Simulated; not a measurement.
MgCl2: what symmetry allows forces and stress to be

```
CELL_PARAMETERS angstrom
4.02828 0.00000 -0.00747
0.00000 4.17248 0.00000
-0.01076 0.00000 5.93311
ATOMIC_POSITIONS crystal
Mg 0.48000 0.50000 0.99552
Cl 0.01360 0.50000 0.23568
Cl 0.50640 0.00000 0.76880
```

The calculation used DFT PBE, scalar-relativistic, plane waves, PAW.

Settings: cutoff 420 eV, Γ-centred mesh 6×6×4 on the computed 3-atom cell, Gaussian smearing of 0.02 eV; no spin polarisation.

This distorted cell has space group Pm, with 2 operations.

Task: Without a calculation: in which directions can each atom feel a force?

Result: A force must be left unchanged by every operation that keeps its atom in place, so it lies in the space that those operations leave fixed. Atoms that the group maps onto each other feel forces of one size.
```csv
atom,site symmetry,operations at the site,equivalent to atom,allowed force (Cartesian)
Mg1,m,2,1,"in the plane normal to (0.00, 1.00, 0.00)"
Cl2,m,2,2,"in the plane normal to (0.00, 1.00, 0.00)"
Cl3,m,2,3,"in the plane normal to (0.00, 1.00, 0.00)"
```

That leaves 6 independent force components of 9, tied by 2 conditions that the forces sum to zero, so 4 remain. A relaxation in this cell that keeps the symmetry moves the atoms in these directions alone.

Task: And the stress tensor?

Result: It must be invariant under the point group, which leaves 4 independent components: yz, xy vanish.

Task: Do the computed values obey this?

Result: Yes. Forces (eV/Å):
```
Mg1  0.421  0.000 -0.037
Cl2 -0.385  0.000 -0.541
Cl3 -0.035  0.000  0.578
```

Stress (GPa, compression positive, xx yy zz yz xz xy): -2.28 -3.77 -2.43 0.00 -0.79 0.00. The program imposes the same operations on density, forces and stress, so this confirms the analysis and is no independent test of the calculation.

The cell holds layers, and where no dispersion correction was added their binding is poorly described.

This form isn't the usual stable structure of the compound.

The PBE single point behind this (3 atoms in its input) needed 4.9 s of wall time on one thread (processor not recorded). The program was a development build.
